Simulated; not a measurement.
Relaxed-ion elastic tensor of C in space group R-3m (No. 166; C on 6c, C on 6c, C on 6c) in GPa (Voigt order), DFT-PBEsol with PAW potentials; density 3.55 g/cm³, 5.62 Å³ per atom.

```
 1200    107   34.3   17.5    0.0    0.0
  107   1200   34.3  -17.5    0.0    0.0
 34.3   34.3   1290    0.0    0.0    0.0
 17.5  -17.5    0.0    474    0.0    0.0
  0.0    0.0    0.0    0.0    474   17.5
  0.0    0.0    0.0    0.0   17.5    548
```

Q: Is the crystal mechanically stable?

A: Yes: the smallest eigenvalue of C is 470 GPa.

Q: Work out the Voigt, Reuss and Hill averages.

A: K_V = 450, K_R = 450, K_H = 450; G_V = 534, G_R = 528, G_H = 531 GPa.

Q: Give Young's modulus, Poisson's ratio, Pugh's ratio and the universal anisotropy index.

A: E = 9KG/(3K + G) = 1140 GPa; ν = 0.08; K/G = 0.85 (brittle by the Pugh limit of 1.75); A_U = 5G_V/G_R + K_V/K_R − 6 = 0.06.

Q: Estimate the sound speeds and the Debye temperature.

A: v_l = √((K + 4G/3)/ρ) = 18100 m/s, v_t = √(G/ρ) = 12200 m/s, mean 13300 m/s; Θ = (h/k)(3n/4πV)^(1/3) v_m = 2240 K.

Q: How much does each axis shrink under pressure?

A: Linear compressibilities β_i = Σ_j S_ij (j = 1 to 3): x 0.74, y 0.74, z 0.73 per TPa.

The start of the workflow was typed in or built on a structure type; the Crystallography Open Database files this formula in space group No. 166, but the cells were not matched. It is not the phase usual at ambient conditions (space group No. 194, 227). The PBEsol relaxation kept the symmetry of its start; of distortions, only those at the zone centre were tested.

Potentials: the earlier of the program's two PAW sets. The files were generated under PBE; for other functionals the program regenerates the frozen cores, and for LDA and PBEsol the local potential too.
